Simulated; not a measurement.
Polymorphs of SiO2, each relaxed with DFT-r²SCAN with PAW potentials:

A: P3_221, a = b = 4.9206 Å, c = 5.4163 Å, α = β = 90.00°, γ = 120.00°

B: P4_12_12, a = b = 4.9803 Å, c = 6.9181 Å, α = β = γ = 90.00°

C: R-3m, a = b = 2.674 Å, c = 14.294 Å, α = β = 90.00°, γ = 120.00°

D: Fd-3m, a = 7.401 Å, b = 7.401 Å, c = 7.401 Å, α = 90.00°, β = 90.00°, γ = 90.00°

### Question
Put the candidates in order of energy per atom at 0 K, lowest first, for r²SCAN.

### Answer
A (+0 meV/atom), B (+7 meV/atom), D (+25 meV/atom), C (+331 meV/atom)

### Question
Give each one's gap.

### Answer
A 6.60 eV; B 6.35 eV; C 7.33 eV; D 6.05 eV.

Not the usual ambient phase: C; D. Weakly bound layers, chains or molecules computed without a dispersion correction, so cells and soft constants are ill determined: C. Unstable at this level: D. All cells were relaxed under the symmetry of their starts (and spin orders); stability against distortions was not tested throughout.

Energies hold the estimated change up to a 700 eV cutoff; steps of a few meV lie near the error of the meshes.

Potentials: the later of the program's two PAW sets.
